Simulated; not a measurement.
**Two-dimensional YB, first-principles data**

YB:
```
YB
1.0
    3.29170     0.00000     0.00000
   -1.64585     2.85070     0.00000
    0.00000     0.00000    34.00000
B Y
2 2
Direct
  0.33333   0.66667   0.50000
  0.66667   0.33333   0.50000
  0.00000   0.00000   0.55527
  0.00000   0.00000   0.44473
```
Free-standing layer in the xy plane with vacuum along z and no interaction between images.

Method: PBE in a plane-wave PAW code. Lattice and atoms are relaxed at this level; other levels are named.

Structure:

```yaml
In-plane lattice: a = 3.292 Å
distance_between_the_outermost_nuclei: 3.76 Å
```

Electronic structure:

```yaml
electronic_character: metallic
work_function: 3.74 eV
Gap with spin–orbit coupling: none
```

Phonons:

```yaml
highest_zone_centre_frequency: 659 cm⁻¹
Dynamical stability at Γ: no clearly imaginary mode
```

Space group P6/mmm (hexagonal MBene M2B2-type). The layer was typed in or built on a layer type; whether it exists free-standing was not checked. The PBE relaxation kept the symmetry of its start. The run is not spin-polarised. As this level gives no gap, phonon frequencies hold no LO–TO term and depend on the k-mesh and smearing (Fermi–Dirac, 0.1 eV here). Scalar-relativistic: spin–orbit coupling is off unless named, which matters more the heavier the elements.

Potentials: the later of the program's two PAW sets.
